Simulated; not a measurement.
Data:

C₁₂O₁₃Zn₄:
```xyz
58
Lattice="0.0000 11.3154 11.3154 11.3154 0.0000 11.3154 11.3154 11.3154 0.0000" Properties=species:S:1:pos:R:3 pbc="T T T"
O      5.6577     5.6577     5.6577
O     16.9731    16.9731    16.9731
Zn     6.7941     6.7941     6.7941
Zn     4.5213     4.5213     6.7941
Zn     4.5213     6.7941     4.5213
Zn     6.7941     4.5213     4.5213
Zn    18.1095    18.1095    15.8367
Zn    15.8367    15.8367    15.8367
Zn    18.1095    15.8367    18.1095
Zn    15.8367    18.1095    18.1095
O      6.4644     4.8510     2.6135
O      4.8510     6.4644     2.6135
O      4.8510     4.8510     8.7019
O      6.4644     6.4644     8.7019
O      2.6135     6.4644     4.8510
O      2.6135     4.8510     6.4644
O      8.7019     4.8510     4.8510
O      8.7019     6.4644     6.4644
O      4.8510     2.6135     6.4644
O      6.4644     2.6135     4.8510
O      4.8510     8.7019     4.8510
O      6.4644     8.7019     6.4644
O     16.1664    17.7798    20.0173
O     17.7798    16.1664    20.0173
O     16.1664    16.1664    13.9289
O     17.7798    17.7798    13.9289
O     17.7798    13.9289    17.7798
O     16.1664    13.9289    16.1664
O     16.1664    20.0173    17.7798
O     17.7798    20.0173    16.1664
O     13.9289    16.1664    16.1664
O     13.9289    17.7798    17.7798
O     20.0173    16.1664    17.7798
O     20.0173    17.7798    16.1664
C      5.6577     5.6577     2.0569
C      5.6577     5.6577     9.2585
C      2.0569     5.6577     5.6577
C      9.2585     5.6577     5.6577
C      5.6577     2.0569     5.6577
C      5.6577     9.2585     5.6577
C     16.9731    16.9731    20.5739
C     16.9731    16.9731    13.3723
C     16.9731    13.3723    16.9731
C     16.9731    20.5739    16.9731
C     13.3723    16.9731    16.9731
C     20.5739    16.9731    16.9731
C      5.6577     5.6577     0.6063
C      5.6577     5.6577    10.7091
C      0.6063     5.6577     5.6577
C     10.7091     5.6577     5.6577
C      5.6577     0.6063     5.6577
C      5.6577    10.7091     5.6577
C     16.9731    16.9731    22.0245
C     16.9731    16.9731    11.9217
C     16.9731    11.9217    16.9731
C     16.9731    22.0245    16.9731
C     11.9217    16.9731    16.9731
C     22.0245    16.9731    16.9731
```

This is the PBE+D3(BJ)-relaxed structure.

Task: All from PBE+D3(BJ) in a plane-wave PAW code, unless another level is named. Estimate the Bader charges.

Result: O -1.23 to -1.15, Zn +1.32, C -0.07 to +1.70 e.

Space group Fm-3m. A made-up cell: these elements were put on the sites of a structure type; neither database checked (COD, Materials Project) lists it. Its standing as an ambient phase is unchecked. The cell was relaxed with PBE+D3(BJ) under the symmetry of its start; whether a distortion lowers the energy is not shown.

Potentials: the later of the program's two PAW sets.
